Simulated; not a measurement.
TiN (rock salt), relaxed with PBE (plane waves, PAW): a = b = c = 4.246 Å, α = β = γ = 90.00°.

| Item | Result |
|---|---|
| ΔH_f (eV/atom) | -1.70 |

### Question
The same phase is relaxed and computed with r²SCAN in the same code. What are the cell and these values now?

### Answer
a = b = c = 4.2331 Å, α = β = γ = 90.00°.

- ΔH_f (eV/atom): -1.93

All cells were relaxed under the symmetry of their starts (and spin orders); stability against distortions was not tested throughout. Rows with no word on spin ran without spin polarisation.

Potentials: the earlier of the program's two PAW sets.

The program is a plane-wave DFT code.

Formation energies count from the lowest solids of the elements computed at the same level, not from gases.
